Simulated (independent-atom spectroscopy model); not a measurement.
# Ba₂YbSbO₆: electron backscattering and penetration

Material: Ba₂YbSbO₆, density 7.544 g/cm³ (from a cell in the Crystallography Open Database). Simulated by single-scattering Monte Carlo in a thick homogeneous target (6000 tracks per energy, so values carry statistical noise): Dirac partial-wave elastic cross sections of free atoms and continuous slowing down by the Joy-Luo formula, without straggling or secondary electrons. Tracks are followed down to 3 % of the beam energy or 100 eV, whichever is larger.

Beam tilt 70° from the normal.

```
beam (keV)  backscatter coefficient  mean exit energy / beam energy  depth holding 99 % of tracks (nm)  median deposition depth (nm)  radius holding 90 % of exits (nm)
         7                     0.62                            0.81                                200                            48                                130
        10                     0.63                            0.82                                360                            89                                210
        25                     0.64                            0.84                               1600                           400                                910
```

Run: 0.83 s of CPU time on 1 thread of Intel(R) Xeon(R) Processor @ 2.60GHz (shared host), peak memory 0.87 GiB.
